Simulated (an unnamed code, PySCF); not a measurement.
What different calculations give for HBeCl (SMILES [BeH][Cl])

**Molecular properties.** Dipole moment: 0.49 D (CAM-B3LYP/def2-TZVPD, PySCF) [1]. Dipole moment: 0.55 D (M06-2X/def2-TZVPD, PySCF) [1]. Highest occupied level: -11.13 eV (CAM-B3LYP/def2-TZVPD, PySCF) [1]. Highest occupied level: -10.90 eV (M06-2X/def2-TZVPD, PySCF) [1]. Mean static polarisability: 30.6 bohr³ (CAM-B3LYP/def2-TZVPD, PySCF) [1]. Mean static polarisability: 30.2 bohr³ (M06-2X/def2-TZVPD, PySCF) [1]. Orbital gap: 11.33 eV (CAM-B3LYP/def2-TZVPD, PySCF) [1]. Orbital gap: 10.80 eV (M06-2X/def2-TZVPD, PySCF) [1]. Atomisation energy De: 786.0 kJ/mol (CCSD(T)/CBS(def2-TZVPPD,def2-QZVPPD), the unnamed code) [2]. Vertical ionisation energy (to the doublet): 12.71 eV (CCSD(T)/CBS(def2-TZVPPD,def2-QZVPPD), the unnamed code) [2].

[1] gas phase, geometry PBE0-D3(BJ)/def2-TZVPD. [2] geometry B3LYP-D3(BJ)/def2-TZVP (unnamed code). Frozen core, no spin-orbit coupling.

Each value carries the errors of the level beside it; levels differ from row to row.
